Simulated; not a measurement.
ZrSe$_{2}$:
Space group P-3m1 (No. 164); a = b = 3.7975 Å, c = 6.2619 Å, α = β = 90.00°, γ = 120.00°

```tsv
atom	site	symmetry	x	y	z
Zr	1a	-3m.	0.0000	0.0000	0.0000
Se	2d	3m.	0.3333	0.6667	0.2498
```

Relaxed at zero pressure with the unnamed program at the r²SCAN+D4 level (PAW).

The volume is raised by 3 % and shape and atoms relax at that volume. What pressure results, and how do the axes share the change?

-0.6 GPa; a 0.3 %, b 0.3 %, c 2.3 %; the energy rises by 1 meV/atom.

Give the new structure.


Space group P-3m1 (No. 164); a = b = 3.810 Å, c = 6.406 Å, α = β = 90.00°, γ = 120.00°

| atom | site | symmetry | x | y | z |
|---|---|---|---|---|---|
| Zr | 1a | -3m. | 0.0000 | 0.0000 | 0.0000 |
| Se | 2d | 3m. | 0.3333 | 0.6667 | 0.2438 |

The phase is kept; no other phase was compared at this pressure.

The cell was relaxed with r²SCAN+D4 under the symmetry of its start; phonons on a q-mesh show no instability. No spin polarisation was allowed.

Potentials: the later of the program's two PAW sets.
